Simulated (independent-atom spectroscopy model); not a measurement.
# X-ray reflectivity of Au / Co / LiNbO₃ / ZnO / InP

Calculated: specular X-ray reflectivity by Parratt recursion with Névot-Croce roughness and Henke factors; no beam divergence or background; θ is the grazing angle of incidence, not 2θ. Photon energy 10000 eV; layers from the top.

```
 layer  density (g/cm³)  thickness (nm)  roughness of its top (nm)
    Au            18.79            4.16                        0.7
    Co              8.3            45.2                       0.82
LiNbO₃             4.15            12.9                       0.85
   ZnO             4.96            17.5                       0.79
   InP             4.81       substrate                       0.74
```

(θ (°), log₁₀ R): (0.060, -0.01), (0.070, -0.01), (0.080, -0.01), (0.090, -0.02), (0.100, -0.02), (0.110, -0.02), (0.120, -0.02), (0.130, -0.02), (0.140, -0.03), (0.150, -0.03), (0.160, -0.03), (0.170, -0.03), (0.180, -0.03), (0.190, -0.04), (0.200, -0.04), (0.210, -0.04), (0.220, -0.05), (0.230, -0.05), (0.240, -0.05), (0.250, -0.06), (0.260, -0.06), (0.270, -0.07), (0.280, -0.07), (0.290, -0.08), (0.300, -0.09), (0.310, -0.11), (0.320, -0.14), (0.330, -0.18), (0.340, -0.22), (0.350, -0.27), (0.360, -0.29), (0.370, -0.32), (0.380, -0.38), (0.390, -0.42), (0.400, -0.44), (0.410, -0.46), (0.420, -0.51), (0.430, -0.58), (0.440, -0.62), (0.450, -0.62), (0.460, -0.64), (0.470, -0.70), (0.480, -0.78), (0.490, -0.83), (0.500, -0.83), (0.510, -0.84), (0.520, -0.89), (0.530, -0.97), (0.540, -1.05), (0.550, -1.08)

The reflectivity stays below one half from 0.37° on. Away from its ends the grid shows no minima deeper than 0.02 in log₁₀ R, and log₁₀ R is -1.1 at 0.55°.
